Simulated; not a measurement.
MgTl:
```
CELL_PARAMETERS angstrom
      3.69458     0.00000     0.00000
      0.00000     3.69458     0.00000
      0.00000     0.00000     3.69458
ATOMIC_POSITIONS crystal
  Mg 0.00000 0.00000 0.00000
  Tl 0.50000 0.50000 0.50000
```

Relaxed with PBE. Special points in fractions of this cell's reciprocal vectors: Γ (0.000, 0.000, 0.000); X (0.000, 0.500, 0.000); M (0.500, 0.500, 0.000); R (0.500, 0.500, 0.500).

**Question.** List the band energies nearest the Fermi level at these points for PBE in a plane-wave PAW code.

**Answer.** In eV from the Fermi level; about four levels below and three above (degenerate sets whole), none deeper than 8.9 eV; … stands for higher levels left out; points with the same levels are listed once.

```json
[
 {"k": "Γ", "below": "–", "above": "2.41 2.41 2.41"},
 {"k": "X", "below": "-7.17 -4.66", "above": "4.57 4.57 5.63"},
 {"k": "M", "below": "-5.39 -2.38 -2.38 -0.33", "above": "6.96 7.93 …"},
 {"k": "R", "below": "-3.72 -0.15 -0.15 -0.15", "above": "2.00 …"}
]
```

Space group Pm-3m (CsCl type). The workflow started from an entry of the Crystallography Open Database (COD). Whether it is the stable phase at ambient conditions was not checked. Symmetry was held in the PBE relaxation; its stability against distortions is not shown here. Spin–orbit coupling is left out wherever it is not named.

Potentials: the later of the program's two PAW sets.
